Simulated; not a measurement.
## Mixing Eu and Ca in the structure of SrEu4Se5

Level of theory: PBEsol+U (Eu 6 eV), collinear spin where a start has a moment, scalar-relativistic; plane waves to 420 eV (PAW set soft_2), k-mesh 4×2×2.

End member SrEu4Se5, relaxed:

```xyz
20
Lattice="7.1800 2.1654 -0.0008 0.0000 8.6616 0.0000 1.9594 2.1654 9.2315" Properties=species:S:1:pos:R:3 pbc="T T T"
Eu    6.5228    4.3308    3.6927
Eu    6.5228    8.6616    3.6927
Eu    5.8823    6.4962    7.3786
Eu    5.8823   10.8270    7.3786
Eu    3.2571    2.1654    1.8521
Eu    3.2571    6.4962    1.8521
Eu    2.6166    4.3308    5.5380
Eu    2.6166    8.6616    5.5380
Se    1.3068    4.3308    2.7865
Se    1.3068    8.6616    2.7865
Se    7.8326    4.3308    6.4442
Se    7.8326    8.6616    6.4442
Se    5.1972    4.3308    0.9338
Se    5.1972    8.6616    0.9338
Se    4.5697    6.4962    4.6153
Se    4.5697   10.8270    4.6153
Se    3.9423    4.3308    8.2969
Se    3.9423    8.6616    8.2969
Sr    0.0000    0.0000    0.0000
Sr    0.0000    4.3308    0.0000
```

The end members, relaxed in this structure: Eu: 28.71 Å³ an atom, gap 0.71 eV; Ca: 26.15 Å³ an atom, gap 1.90 eV. The 8 Eu sites of a small cell are then shared in one or more ways (they are of 2 unlike kinds, so it matters which are taken), and cell and atoms relax.

Question: What does mixing cost, and does the volume follow the mean of the end members?

Answer: 

```json
{"sites taken": "3 Eu, 5 Ca", "mixing energy (meV a mixed site)": "11", "volume (Å³ an atom)": "27.13", "volume over the mean of the ends (%)": "0.1", "gap (eV)": "1.24", "gap over the mean of the ends (eV)": "-0.22", "moment (μB)": "21.0"}
{"sites taken": "5 Eu, 3 Ca", "mixing energy (meV a mixed site)": "9.6", "volume (Å³ an atom)": "27.78", "volume over the mean of the ends (%)": "0.1", "gap (eV)": "1.01", "gap over the mean of the ends (eV)": "-0.14", "moment (μB)": "35.0"}
{"sites taken": "3 Eu, 5 Ca", "mixing energy (meV a mixed site)": "9.0", "volume (Å³ an atom)": "27.13", "volume over the mean of the ends (%)": "0.1", "gap (eV)": "1.29", "gap over the mean of the ends (eV)": "-0.16", "moment (μB)": "21.0"}
```

Every mixed cell lies above the end members; other choices among the unlike sites weren't tried.

One relaxed mixed cell (Sr2Ca3Eu5Se10):

```
mixed
1.0
     7.0959    2.1423    0.0020
    -0.0006    8.5712    0.0010
     1.9396    2.1438    9.1345
Eu Ca Se Sr
5 3 10 2
Direct
  0.8016 0.1989 0.3997
  0.8037 0.6994 0.3987
  0.6028 0.3999 0.7981
  0.6007 0.8992 0.7988
  0.2042 0.2985 0.6003
  0.3994 0.0989 0.2019
  0.3992 0.6000 0.2008
  0.2041 0.7988 0.5994
  0.1097 0.3972 0.2993
  0.1115 0.8960 0.3040
  0.9064 0.0949 0.6974
  0.9069 0.6025 0.6966
  0.6871 0.3018 0.1045
  0.6870 0.8017 0.1043
  0.4977 0.5048 0.4967
  0.4972 0.9974 0.4969
  0.3050 0.1976 0.9043
  0.3032 0.6988 0.8991
  0.9986 0.9987 0.0034
  0.9980 0.5001 0.0017
```

Caveats: open f or d shells may hold a state above the lowest; a small cell repeats its arrangement periodically, so this isn't a truly random crystal; the end members kept the symmetry of the structure while the mixed cells were free to distort, which can lower these; an end member made by putting another element on the site need not exist, and other phases weren't compared; gaps are taken on the k mesh.

Wall times, where recorded: PBEsol single point (20 atoms), 10 s; PBEsol cell relaxation (10 atoms), 58 s; PBEsol+U single point (20 atoms), 92 s; PBEsol+U cell relaxation (4 runs, 10 to 20 atoms), 3.9 to 6.6 min each. They ran on 8 threads of Arm Neoverse V1. Launch command: `dft run input.yaml --threads 8 --pin off --max-ram 14336MiB --backend cpu --events-out ev --progress --plain --runs-dir out`. The times give a sense of scale, and aren't a controlled comparison. The hosts were shared, so the times are rough. The program was a development build.
